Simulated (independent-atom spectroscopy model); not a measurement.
# X-ray reflectivity of Bi₂Se₃ / Ru / AlN / Al₂O₃

Model calculation of the specular X-ray reflectivity by Parratt recursion with Névot-Croce roughness and Henke factors; no beam divergence or background; θ is the grazing angle of incidence, not 2θ. Photon energy 6930.3 eV; layers from the top.

```tsv
layer	density (g/cm³)	thickness (nm)	roughness of its top (nm)
Bi₂Se₃	6.41	14.1	0.18
Ru	11.87	45.9	0.14
AlN	2.9	2.41	0.31
Al₂O₃	3.95	substrate	0.31
```

| θ (°) | log₁₀ R |
| --- | --- |
| 0.07 | -0.02 |
| 0.09 | -0.02 |
| 0.11 | -0.03 |
| 0.13 | -0.03 |
| 0.15 | -0.04 |
| 0.17 | -0.05 |
| 0.19 | -0.05 |
| 0.21 | -0.06 |
| 0.23 | -0.07 |
| 0.25 | -0.08 |
| 0.27 | -0.09 |
| 0.29 | -0.11 |
| 0.31 | -0.12 |
| 0.33 | -0.15 |
| 0.35 | -0.18 |
| 0.37 | -0.22 |
| 0.39 | -0.29 |
| 0.41 | -0.42 |
| 0.43 | -0.67 |
| 0.45 | -1.19 |
| 0.47 | -1.18 |
| 0.49 | -0.69 |
| 0.51 | -0.51 |
| 0.53 | -0.50 |
| 0.55 | -0.63 |
| 0.57 | -0.84 |
| 0.59 | -1.10 |
| 0.61 | -1.36 |
| 0.63 | -1.95 |
| 0.65 | -2.25 |
| 0.67 | -2.46 |
| 0.69 | -2.29 |
| 0.71 | -2.41 |
| 0.73 | -1.90 |
| 0.75 | -1.64 |
| 0.77 | -1.80 |
| 0.79 | -1.89 |
| 0.81 | -1.65 |
| 0.83 | -1.69 |
| 0.85 | -2.06 |
| 0.87 | -2.13 |
| 0.89 | -1.96 |
| 0.91 | -2.18 |
| 0.93 | -3.08 |
| 0.95 | -3.20 |
| 0.97 | -2.93 |
| 0.99 | -3.20 |
| 1.01 | -2.77 |
| 1.03 | -2.66 |
| 1.05 | -3.17 |

The reflectivity stays below one half from 0.41° on. Away from its ends the grid shows 7 minima deeper than 0.02 in log₁₀ R, and log₁₀ R is -3.2 at 1.05°.
